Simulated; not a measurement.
Here is the system:

Starting cell, TaC (rock salt):

```
CELL_PARAMETERS angstrom
      0.00000     4.47586     4.47586
      2.23793     0.00000     2.23793
      2.23793     2.23793     0.00000
ATOMIC_POSITIONS crystal
  C  0.00000 0.00000 0.00000
  C  0.50000 0.00000 0.00000
  Ta 0.25000 0.50000 0.50000
  Ta 0.75000 0.50000 0.50000
```

The atoms are displaced by Q × the pattern below (from a DFPT mode at L = (0.5, 0.0, 0.0), largest move 1; Q in Å), at fixed cell. (q is in reciprocal vectors of the primitive cell; the cell shown is doubled to hold the pattern.)

| atom | x | y | z |
|---|---|---|---|
| Ta3 | 0.577 | -0.577 | -0.577 |
| Ta4 | -0.577 | 0.577 | 0.577 |

Atoms not listed stay in place.

All values below come from PBE (plane waves to 420 eV, PAW, scalar-relativistic). k mesh 9×18×18 (Γ-centred), Fermi-Dirac smearing 0.05 eV. The energy includes the smearing's −TS. With partly filled bands, energies and forces of such displacements shift with the k mesh and the smearing. Spin-orbit coupling is left out, though Ta is heavy. TaC is run without spin polarisation. TaC was relaxed with its symmetry unable to fall. ΔE is measured from the undisplaced structure.

The scan covers Q from -0.280 to 0.280 Å in 13 points.

### Question
Which space group does the distorted structure have?

### Answer
R-3m (No. 166), lowered from Fm-3m.

### Question
What is the energy change at Q = 0.280 Å?

### Answer
2107 meV/cell.

(A displaced cell: forces are minus the slopes of the energy, force constants its curvatures, and phonons follow from these.)
